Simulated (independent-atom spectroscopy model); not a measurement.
Data sheet for ZnO from an independent-atom model

Density 5.61 g/cm³ (nominal value); formula mass 81.4 g/mol; mass fractions Zn 80.3 %, O 19.7 %.

**Neutron scattering length density.** Computed from tabulated neutron scattering lengths and cross sections; absorption goes as the wavelength, and magnetic scattering is left out.

Wavelength 4 Å.

* Scattering length density: 4.77 × 10⁻⁶ Å⁻²
* Critical q: 0.0155 Å⁻¹
* Absorption coefficient: 0.103 cm⁻¹
* Incoherent coefficient: 0.00320 cm⁻¹
* N × coherent cross section (no crystal structure): 0.344 cm⁻¹
* 1/e length, absorption and incoherent: 94.6 mm
* X-ray scattering length density at Cu Kα (rₑNΣf₁, Henke): 42.7 × 10⁻⁶ Å⁻²

**Neutron scattering length density.** Computed from tabulated neutron scattering lengths and cross sections; absorption goes as the wavelength, and magnetic scattering is left out.

Wavelength 0.5 Å.

| Property | Result |
| --- | --- |
| Scattering length density | 4.77 × 10⁻⁶ Å⁻² |
| Critical q | 0.0155 Å⁻¹ |
| Absorption coefficient | 0.0128 cm⁻¹ |
| Incoherent coefficient | 0.00320 cm⁻¹ |
| N × coherent cross section (no crystal structure) | 0.344 cm⁻¹ |
| 1/e length, absorption and incoherent | 624 mm |
| X-ray scattering length density at Cu Kα (rₑNΣf₁, Henke) | 42.7 × 10⁻⁶ Å⁻² |

**Neutron scattering length density.** Calculated from tabulated bound coherent scattering lengths (real part) and cross sections, with absorption scaled as 1/v; nuclear scattering only.

Wavelength 2.36 Å.

- Scattering length density: 4.77 × 10⁻⁶ Å⁻²
- Critical q: 0.0155 Å⁻¹
- Absorption coefficient: 0.0605 cm⁻¹
- Incoherent coefficient: 0.00320 cm⁻¹
- N × coherent cross section (no crystal structure): 0.344 cm⁻¹
- 1/e length, absorption and incoherent: 157 mm
- X-ray scattering length density at Cu Kα (rₑNΣf₁, Henke): 42.7 × 10⁻⁶ Å⁻²

**Ion backscattering.** Simulated ion backscattering from a thin film (Rutherford cross sections with L'Ecuyer screening, mean atomic weights, no energy loss or resonances); ideal resolution, and atoms about as light as the ion give no peak.

Conditions: 2 MeV ⁴He ions, scattering angle 150°.

```tsv
energy (keV)	assignment	relative intensity	kinematic factor	cross section (b/sr)
770	O	6.4	0.3848	0.0850
1591	Zn	100.0	0.7955	1.32
```

**Neutron scattering length density.** Calculated from tabulated bound coherent scattering lengths (real part) and cross sections, with absorption scaled as 1/v; nuclear scattering only.

Wavelength 6 Å.

```
Scattering length density                                : 4.77 × 10⁻⁶ Å⁻²
Critical q                                               : 0.0155 Å⁻¹
Absorption coefficient                                   : 0.154 cm⁻¹
Incoherent coefficient                                   : 0.00320 cm⁻¹
N × coherent cross section (no crystal structure)        : 0.344 cm⁻¹
1/e length, absorption and incoherent                    : 63.7 mm
X-ray scattering length density at Cu Kα (rₑNΣf₁, Henke) : 42.7 × 10⁻⁶ Å⁻²
```

**Neutron scattering length density.** Computed from tabulated neutron scattering lengths and cross sections; absorption goes as the wavelength, and magnetic scattering is left out.

Wavelength 1.798 Å.

| Item | Value |
| --- | --- |
| Scattering length density | 4.77 × 10⁻⁶ Å⁻² |
| Critical q | 0.0155 Å⁻¹ |
| Absorption coefficient | 0.0461 cm⁻¹ |
| Incoherent coefficient | 0.00320 cm⁻¹ |
| N × coherent cross section (no crystal structure) | 0.344 cm⁻¹ |
| 1/e length, absorption and incoherent | 203 mm |
| X-ray scattering length density at Cu Kα (rₑNΣf₁, Henke) | 42.7 × 10⁻⁶ Å⁻² |

**Ion backscattering.** Calculated for a thin film: kinematic factor at the mean atomic weight, Rutherford cross section in the laboratory frame with L'Ecuyer screening, area = atoms × cross section. Energy loss, isotope splitting and nuclear resonances are left out, resolution is ideal, and atoms about as light as the ion give no peak.

Conditions: 1.5 MeV ⁴He ions, scattering angle 120°.

| energy (keV) | assignment | relative intensity | kinematic factor | cross section (b/sr) |
| --- | --- | --- | --- | --- |
| 695 | O | 6.7 | 0.4635 | 0.243 |
| 1248 | Zn | 100.0 | 0.8320 | 3.65 |
